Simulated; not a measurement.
GaAgS2 (chalcopyrite)

Space group I-42d (No. 122); a = b = 5.756 Å, c = 10.392 Å, α = β = γ = 90.00°

```json
[
 {"atom": "Ag", "site": "4a", "symmetry": "-4..", "x": "0.0000", "y": "0.0000", "z": "0.0000"},
 {"atom": "Ga", "site": "4b", "symmetry": "-4..", "x": "0.0000", "y": "0.0000", "z": "0.5000"},
 {"atom": "S", "site": "8d", "symmetry": ".2.", "x": "0.2500", "y": "0.2107", "z": "0.3750"}
]
```
(The calculation used a cell of 8 atoms; values per cell refer to that cell.)

E(V) scan at fixed shape, V₀ the volume above. The atoms relax within the cell's symmetry.

The numbers are results of r2SCAN (plane waves to 500 eV, PAW, scalar-relativistic), not measurements. k mesh 8×8×8 (Γ-centred), Fermi-Dirac smearing 0.05 eV. E stands for the smeared free energy. With the shape held, the modulus is that of even scaling; a crystal free to change shape is softer. GaAgS2 was relaxed with its symmetry unable to fall. ΔE is measured from the relaxed starting cell.

```tsv
V (Å³/atom)	ΔE (meV/atom)
19.366	56.7
19.904	30.3
20.442	12.8
20.980	3.0
21.518	0.0
22.056	2.7
22.594	10.5
23.132	22.5
23.670	38.2
```

Task: What is the fitted pressure derivative B₀′?

Result: 4.9.

Task: What bulk modulus at fixed cell shape B₀ follows from a third-order Birch-Murnaghan fit?

Result: 68.7 GPa. Check by three points about V = 21.518 Å³/atom, step 0.538: d²E/dV² ≈ (3.0 − 2·0.0 + 2.7) meV / 0.538² = 0.0197 eV/Å⁶, and V·d²E/dV² × 160.2 = 67.9 GPa.

(A scan under strain: stresses follow from slopes of the energy per volume, elastic moduli from its curvatures.)
